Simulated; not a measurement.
Data:

NdTlS2:
```xyz
4
Lattice="2.0758 1.1985 7.4188 -2.0758 1.1985 7.4188 0.0000 -2.3970 7.4188" Properties=species:S:1:pos:R:3 pbc="T T T"
Nd     0.0000     0.0000     0.0000
Tl     0.0000     0.0000    11.1281
S      0.0000     0.0000    16.3420
S      0.0000     0.0000     5.9142
```
The run is spin-polarised, in the one order tried: ferromagnetic.

This is the r²SCAN+D4-relaxed structure.

Question: All from DFT-r²SCAN+D4 with PAW potentials, unless another level is named. Predict the Bader charges.

Answer: Nd +1.85, Tl +0.61, S -1.23 e.

Space group R-3m. The first step of the workflow began from a Materials Project structure, measured or hypothetical; the Crystallography Open Database copy checked does not list it. Whether it is the stable phase at ambient conditions was not checked. Symmetry was held in the r²SCAN+D4 relaxation; whether a distortion lowers the energy is not shown. Magnetic state: ferromagnetic, the only order run, not a proven ground state. The cell computed holds one magnetic atom, so no antiferromagnetic order was within reach. Caveat: open 4f shells can settle in a state that is not the lowest. Other orbital occupations within this spin state were not tried. No Hubbard U is applied. Scalar-relativistic: spin–orbit coupling is off unless named, which matters more the heavier the elements.

Potentials: the later of the program's two PAW sets.
